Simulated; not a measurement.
A relaxation computed with an electronic-structure code, from input to last step.

```yaml
crystal:
  lattice:
    - [4.5036307775, 0.0, 0.0]
    - [-2.2518153888, 3.9002586626, 0.0]
    - [0.0, 0.0, 11.0315973948]
  atoms:
    - { symbol: Ti, position: [0.3333333333, 0.6666666667, 0.0833333333] }
    - { symbol: Ti, position: [1.0, 1.0, 0.25] }
    - { symbol: Ti, position: [0.6666666667, 0.3333333333, 0.4166666667] }
    - { symbol: Al, position: [0.0, 0.0, 0.0] }
    - { symbol: Al, position: [0.6666666667, 0.3333333333, 0.1666666667] }
    - { symbol: Al, position: [0.3333333333, 0.6666666667, 0.3333333333] }
    - { symbol: Ti, position: [0.3333333333, 0.6666666667, 0.5833333333] }
    - { symbol: Ti, position: [1.0, 1.0, 0.75] }
    - { symbol: Ti, position: [0.6666666667, 0.3333333333, 0.9166666667] }
    - { symbol: Al, position: [1.0, 0.0, 0.5] }
    - { symbol: Al, position: [0.6666666667, 0.3333333333, 0.6666666667] }
    - { symbol: Pd, position: [0.3333333333, 0.6666666667, 0.8333333333] }
basis:
  ecutwfc: 420
kpoints:
  mp_grid: { grid: [12, 12, 4] }
hamiltonian:
  xc: pbe
scf:
  occupations: { method: gaussian, width: 0.1 }
output:
  forces: true
  stress: true
  eigenvalues: true
  populations: true
relax:
  adjacent_minimum: "off"
  f_tol: 0.01
  max_steps: 45
  cell: { stress_tol: 0.05 }
```

```bash
dft run input.yaml --threads 2 --pin off --max-ram 5120MiB --backend cpu --events-out ev --progress --plain --runs-dir out
```

Computed with an electronic-structure code, DFT PBE, scalar-relativistic, plane waves, PAW.

Of 6 frames 6 are shown, positions in Å and forces in eV/Å; the SCF threshold varies from step to step. Steps run on the plane waves of an earlier cell, with a Pulay correction in the pressure. The basis is chosen afresh for the last frame, the zero of the energies, and can be on the way; energy and pressure step there, also at an unchanged geometry.

```xyz
12
Lattice="4.5036 0.0000 0.0000 -2.2518 3.9003 0.0000 0.0000 0.0000 11.0316" Properties=species:S:1:pos:R:3:forces:R:3 pbc="T T T" step=1 free_energy_over_end_meV_per_atom=1.37 pressure_GPa=0.75
Ti    0.0000    2.6002    0.9193    0.0000    0.0000    0.1310
Ti    2.2518    3.9003    2.7579    0.0000    0.0000    0.0360
Ti    2.2518    1.3001    4.5965    0.0000    0.0000   -0.0360
Al    0.0000    0.0000    0.0000    0.0000    0.0000   -0.1650
Al    2.2518    1.3001    1.8386    0.0000    0.0000   -0.0070
Al    0.0000    2.6002    3.6772    0.0000    0.0000    0.0000
Ti    0.0000    2.6002    6.4351    0.0000    0.0000   -0.1310
Ti    2.2518    3.9003    8.2737    0.0000    0.0000   -0.1130
Ti    2.2518    1.3001   10.1123    0.0000    0.0000    0.1130
Al    4.5036    0.0000    5.5158    0.0000    0.0000    0.0070
Al    2.2518    1.3001    7.3544    0.0000    0.0000    0.1650
Pd    0.0000    2.6002    9.1930    0.0000    0.0000    0.0000
12
Lattice="4.5180 0.0000 0.0000 -2.2590 3.9127 0.0000 0.0000 0.0000 11.0851" Properties=species:S:1:pos:R:3:forces:R:3 pbc="T T T" step=2 free_energy_over_end_meV_per_atom=0.37 pressure_GPa=-0.60
Ti    0.0000    2.6085    0.9447    0.0000    0.0000   -0.0300
Ti    2.2590    3.9127    2.7683    0.0000    0.0000   -0.0360
Ti    2.2590    1.3042    4.6218    0.0000    0.0000    0.0360
Al    0.0000    0.0000   -0.0305    0.0000    0.0000   -0.0520
Al    2.2590    1.3042    1.8575    0.0000    0.0000    0.0230
Al    0.0000    2.6085    3.6950    0.0000    0.0000    0.0000
Ti    0.0000    2.6085    6.4454    0.0000    0.0000    0.0300
Ti    2.2590    3.9127    8.2868    0.0000    0.0000    0.0140
Ti    2.2590    1.3042   10.1884    0.0000    0.0000   -0.0140
Al    4.5180    0.0000    5.5325    0.0000    0.0000   -0.0230
Al    2.2590    1.3042    7.4206    0.0000    0.0000    0.0520
Pd    0.0000    2.6085    9.2376    0.0000    0.0000    0.0000
12
Lattice="4.5118 0.0000 0.0000 -2.2559 3.9073 0.0000 0.0000 0.0000 11.0664" Properties=species:S:1:pos:R:3:forces:R:3 pbc="T T T" step=3 free_energy_over_end_meV_per_atom=0.08 pressure_GPa=-0.07
Ti    0.0000    2.6049    0.9400    0.0000    0.0000   -0.0020
Ti    2.2559    3.9073    2.7545    0.0000    0.0000   -0.0160
Ti    2.2559    1.3024    4.6232    0.0000    0.0000    0.0160
Al    0.0000    0.0000   -0.0424    0.0000    0.0000   -0.0120
Al    2.2559    1.3024    1.8599    0.0000    0.0000    0.0190
Al    0.0000    2.6049    3.6888    0.0000    0.0000    0.0000
Ti    0.0000    2.6049    6.4376    0.0000    0.0000    0.0020
Ti    2.2559    3.9073    8.2690    0.0000    0.0000   -0.0030
Ti    2.2559    1.3024   10.1751    0.0000    0.0000    0.0030
Al    4.5118    0.0000    5.5177    0.0000    0.0000   -0.0190
Al    2.2559    1.3024    7.4200    0.0000    0.0000    0.0120
Pd    0.0000    2.6049    9.2220    0.0000    0.0000    0.0000
12
Lattice="4.5117 0.0000 0.0000 -2.2558 3.9072 0.0000 0.0000 0.0000 11.0592" Properties=species:S:1:pos:R:3:forces:R:3 pbc="T T T" step=4 free_energy_over_end_meV_per_atom=0.03 pressure_GPa=0.01
Ti    0.0000    2.6048    0.9393    0.0000    0.0000    0.0040
Ti    2.2558    3.9072    2.7454    0.0000    0.0000   -0.0020
Ti    2.2558    1.3024    4.6274    0.0000    0.0000    0.0020
Al    0.0000    0.0000   -0.0493    0.0000    0.0000   -0.0030
Al    2.2558    1.3024    1.8664    0.0000    0.0000    0.0000
Al    0.0000    2.6048    3.6864    0.0000    0.0000    0.0000
Ti    0.0000    2.6048    6.4335    0.0000    0.0000   -0.0040
Ti    2.2558    3.9072    8.2588    0.0000    0.0000   -0.0030
Ti    2.2558    1.3024   10.1733    0.0000    0.0000    0.0030
Al    4.5117    0.0000    5.5064    0.0000    0.0000    0.0000
Al    2.2558    1.3024    7.4221    0.0000    0.0000    0.0030
Pd    0.0000    2.6048    9.2160    0.0000    0.0000    0.0000
12
Lattice="4.5132 0.0000 0.0000 -2.2566 3.9086 0.0000 0.0000 0.0000 11.0509" Properties=species:S:1:pos:R:3:forces:R:3 pbc="T T T" step=5 free_energy_over_end_meV_per_atom=0.02 pressure_GPa=0.02
Ti    0.0000    2.6057    0.9394    0.0000    0.0000   -0.0010
Ti    2.2566    3.9086    2.7410    0.0000    0.0000    0.0000
Ti    2.2566    1.3029    4.6262    0.0000    0.0000    0.0000
Al    0.0000    0.0000   -0.0520    0.0000    0.0000    0.0000
Al    2.2566    1.3029    1.8671    0.0000    0.0000   -0.0010
Al    0.0000    2.6057    3.6836    0.0000    0.0000    0.0000
Ti    0.0000    2.6057    6.4279    0.0000    0.0000    0.0010
Ti    2.2566    3.9086    8.2506    0.0000    0.0000   -0.0020
Ti    2.2566    1.3029   10.1674    0.0000    0.0000    0.0020
Al    4.5132    0.0000    5.5002    0.0000    0.0000    0.0010
Al    2.2566    1.3029    7.4192    0.0000    0.0000    0.0000
Pd    0.0000    2.6057    9.2090    0.0000    0.0000    0.0000
12
Lattice="4.5132 0.0000 0.0000 -2.2566 3.9086 0.0000 0.0000 0.0000 11.0509" Properties=species:S:1:pos:R:3:forces:R:3 pbc="T T T" step=6 free_energy_over_end_meV_per_atom=0.00 pressure_GPa=0.02
Ti    0.0000    2.6057    0.9394    0.0000    0.0000   -0.0010
Ti    2.2566    3.9086    2.7410    0.0000    0.0000    0.0000
Ti    2.2566    1.3029    4.6262    0.0000    0.0000    0.0000
Al    0.0000    0.0000   -0.0520    0.0000    0.0000    0.0000
Al    2.2566    1.3029    1.8671    0.0000    0.0000   -0.0010
Al    0.0000    2.6057    3.6836    0.0000    0.0000    0.0000
Ti    0.0000    2.6057    6.4279    0.0000    0.0000    0.0010
Ti    2.2566    3.9086    8.2506    0.0000    0.0000   -0.0020
Ti    2.2566    1.3029   10.1674    0.0000    0.0000    0.0020
Al    4.5132    0.0000    5.5002    0.0000    0.0000    0.0010
Al    2.2566    1.3029    7.4192    0.0000    0.0000    0.0000
Pd    0.0000    2.6057    9.2090    0.0000    0.0000    0.0000
```

Time: 2.8 min on 2 threads of Arm Neoverse V2 (shared host), peak memory 0.94 GiB.